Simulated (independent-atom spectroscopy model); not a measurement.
Simulated ion backscattering from a thin film (Rutherford cross sections with L'Ecuyer screening, mean atomic weights, no energy loss or resonances); ideal resolution, and atoms about as light as the ion give no peak. Conditions: 2.3 MeV ⁴He ions, scattering angle 165°.

Question: Which composition gives this spectrum?

```tsv
energy (keV)	relative intensity
172	0.53
1380	28.1
1758	100.0
```

In this model the signal per atom, relative to the largest, is 0.00530 for the peak at 172, 0.281 for the peak at 1380, 1.00 for the peak at 1758.

A. Li₅Ni₉P₇
B. LiNi₂P₂
C. LiNiP
D. Li₂Ni₁₂P₇

Answer: C. Assignments: 172 Li, 1380 P, 1758 Ni. Intensity over signal per atom gives Li 0.53/0.00530 ≈ 100, P 28.1/0.281 ≈ 100, Ni 100.0/1.00 ≈ 100, in the ratio 1 : 1 : 1.
